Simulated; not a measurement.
Polymorphs of BiTe, each relaxed with the unnamed program at the PBE level (PAW):

A: rock salt (Fm-3m)
a = b = c = 6.500 Å, α = β = γ = 90.00°

```
atom  site  symmetry       x       y       z
----  ----  --------  ------  ------  ------
Bi      4a      m-3m  0.0000  0.0000  0.0000
Te      4b      m-3m  0.5000  0.5000  0.5000
```

B: R-3m
a = 4.847 Å, b = 4.847 Å, c = 9.939 Å, α = 90.00°, β = 90.00°, γ = 120.00°

```tsv
atom	site	symmetry	x	y	z
Bi	3b	-3m	0.0000	0.0000	0.5000
Te	3a	-3m	0.0000	0.0000	0.0000
```

**Question.** Order them by energy per atom at 0 K (lowest first) at the level PBE.

**Answer.** B (+0 meV/atom), A (+4 meV/atom)

Standing as an ambient phase not checked: A; B. All cells were relaxed under the symmetry of their starts (and spin orders); stability against distortions was not tested throughout. Scalar-relativistic: spin–orbit coupling is off unless named, which matters more the heavier the elements.

Energies hold the estimated change up to a 700 eV cutoff; steps of a few meV lie near the error of the meshes.

Potentials: the later of the program's two PAW sets.
